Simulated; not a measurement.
Monolayer Mo2Cl2N (M2XT2 MXene (hcp sites)-type, P-3m1 in the vacuum cell, 5 atoms) under equal strain ε along x and y, atoms relaxed, the unnamed program at the r²SCAN+D4 level (PAW). Strained cells keep size and symmetry, so buckling is not allowed; words on stability below refer to the unstrained layer.

| ε (%) | tension xx (N/m) |
|---|---|
| -4 | -14.03 |
| -2 | ? |
| 0 | 0.00 |
| 2 | 4.84 |
| 4 | 0.07 |

Question: Fit the shown tensions and predict the withheld one.

Answer: A parabola gives σ = 1.34 + 187.4ε + (-5058)ε² N/m. At ε = -0.02 that is -4.43 N/m. The run itself gave -6.50 N/m. The fit is poor because the tension collapses between +2 and +4 %, where the layer also thins faster than before; one parabola can't follow that, and its slope is no estimate of C11 + C12.

The layer was typed in or built on a layer type; whether it exists free-standing was not checked. Symmetry was held in the r²SCAN+D4 relaxation; its stability against distortions is not shown here. The workflow began spin-polarised and lost its moments.

Potentials: the later of the program's two PAW sets.
